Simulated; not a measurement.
La₂WN₄:
```xyz
7
Lattice="-1.9802 1.9802 6.3067 1.9802 -1.9802 6.3067 1.9802 1.9802 -6.3067" Properties=species:S:1:pos:R:3 pbc="T T T"
La     0.0000     0.0000     4.4831
La     0.0000     0.0000     8.1302
W      0.0000     0.0000     0.0000
N      0.0000     0.0000     2.0602
N      0.0000     0.0000    10.5531
N      1.9802     0.0000     0.0000
N      0.0000     1.9802     0.0000
```

This is the PBEsol-relaxed structure.

All from the unnamed program at the PBEsol level (PAW), unless another level is named. Predict the electronic character.

metallic (no gap).

Next, the formation energy from the elements (no fitted shifts)?

-1.24 eV/atom.

Give the density of states at the Fermi level.

0.16 states/eV per atom (mean over ±0.08 eV).

And the gap with spin–orbit coupling?

none (metallic).

Space group I4/mmm. The start of the workflow was typed in or built on a structure type; neither database checked (COD, Materials Project) lists it. Its standing as an ambient phase is unchecked. The cell was relaxed with PBEsol under the symmetry of its start; whether a distortion lowers the energy is not shown. The workflow began spin-polarised and lost its moments. The cell computed holds one magnetic atom, so no antiferromagnetic order was within reach. The references are the lowest solids computed at this level, not always the standard phases (solids in place of the gases). Spin–orbit coupling is left out wherever it is not named.

Potentials: the later of the program's two PAW sets.
